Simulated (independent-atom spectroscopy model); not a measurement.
# Angle-resolved photoemission from 1.5 nm NiO on InP

Calculated: angle-resolved photoelectron peak ratio of a uniform film on a substrate, with effective attenuation lengths from TPP-2M inelastic mean free paths (nominal band gaps) corrected for elastic scattering by the single-scattering albedo, Dirac-Hartree-Slater cross sections, magic-angle geometry in the dipole approximation. Angles are from the surface normal. Film NiO (6.17 g/cm³) on InP (4.81 g/cm³), photon energy 5414.7 eV, peaks Ni 2s (film) and In 2p3/2 (substrate).

Attenuation lengths: 5.71 nm for the film peak in the film, 2.44 nm for the substrate peak in the film and 2.98 nm in the substrate.

The ratio is R = R∞·[1 − exp(−d/(L_f cos θ))]/exp(−d/(L_s cos θ)), with L_f and L_s the first two lengths and R∞ = 0.5141 the ratio of the bulk signals, which holds the third.

| emission angle (°) | film/substrate ratio |
| --- | --- |
| 0 | 0.220 |
| 10 | 0.225 |
| 20 | 0.241 |
| 30 | 0.273 |
| 40 | 0.333 |
| 45 | 0.380 |
| 50 | 0.449 |
| 55 | 0.552 |
